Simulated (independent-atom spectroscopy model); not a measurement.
## X-ray fluorescence of NaAlI₄

Material: NaAlI₄, density 3.656 g/cm³ (from a DFT-relaxed cell). Calculated with the Sherman equation for a thick sample under monochromatic light: primary fluorescence only, ideal detector. Only a fixed set of main lines is modelled (Kα, Kβ; from Sc Lℓ, Lη, Lα, Lβ1-4,6,15, Lγ1-3; from Gd Mα and Mβ, which are rough), and Siegbahn partners within 80 eV are merged at their weighted mean. Lines under 1 keV or 0.3 % are left out.

Conditions: 20.216 keV photons, incidence 90°, take-off 30° from the surface.

| energy (keV) | assignment | relative intensity | depth (μm) |
| --- | --- | --- | --- |
| 3.485 | I Lℓ | 2.8 | 2.7 |
| 3.780 | I Lη | 1.5 | 3.2 |
| 3.936 | I Lα1,2 | 100.0 | 3.6 |
| 4.221 | I Lβ1 | 69.6 | 4.3 |
| 4.292 | I Lβ3,4 | 54.0 | 4.4 |
| 4.371 | I Lβ6 | 1.0 | 4.6 |
| 4.508 | I Lβ2,15 | 19.5 | 5.0 |
| 4.803 | I Lγ1 | 5.0 | 2.1 |
| 5.065 | I Lγ2,3 | 4.7 | 1.8 |

The depth is the 1/e sampling depth of each line in this geometry.

No peak is listed for Na, Al: its lines are not excited, lie outside the range or fall under the cut.
